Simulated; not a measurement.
In plane-wave PAW r²SCAN, Sb2Os in the orthorhombic phase (Pnnm; Sb on 4g, Os on 2a) relaxes to a = 5.967 Å, b = 6.723 Å, c = 3.243 Å. Os has 6 nearest neighbours from 2.65 Å (octahedral). Its formation energy from the elements is -0.060 eV/atom, with no fitted shifts.

The Kohn–Sham gap is 0.50 eV (indirect). The electron mass is 0.45, 0.56, 1.8 mₑ (principal values).

An equation-of-state fit gives a bulk modulus of 136 GPa. Bader charges are Sb +0.29, Os -0.57 e.

The first step of the workflow began from a Materials Project structure, measured or hypothetical; the Crystallography Open Database files this formula in space group No. 58, but the cells were not matched. Whether it is the stable phase at ambient conditions was not checked. The r²SCAN relaxation kept the symmetry of its start; its stability against distortions is not shown here. No spin polarisation was allowed. The references are the lowest solids computed at this level, not always the standard phases. Spin–orbit coupling is left out wherever it is not named.

Potentials: the later of the program's two PAW sets.
